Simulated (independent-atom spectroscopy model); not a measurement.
Model calculation of the refractive index n = 1 − δ + i β from Henke atomic scattering factors, independent atoms; the tables cover 30 eV to 30 keV.

The intended calculation: NdAlSi, density 5.085 g/cm³, photon energy 676.8 eV.

Problem. The run returned δ = 1.268e-04 and β = 3.007e-05. What was wrong with the input?

Solution. The density was typed ten times too small, and δ and β scale with it. The sound input gives δ = 1.268e-03 and β = 3.007e-04. The typed input was:

```yaml
formula: NdAlSi
density: 0.5085   # g/cm3
photon_energy: 676.8   # eV
```
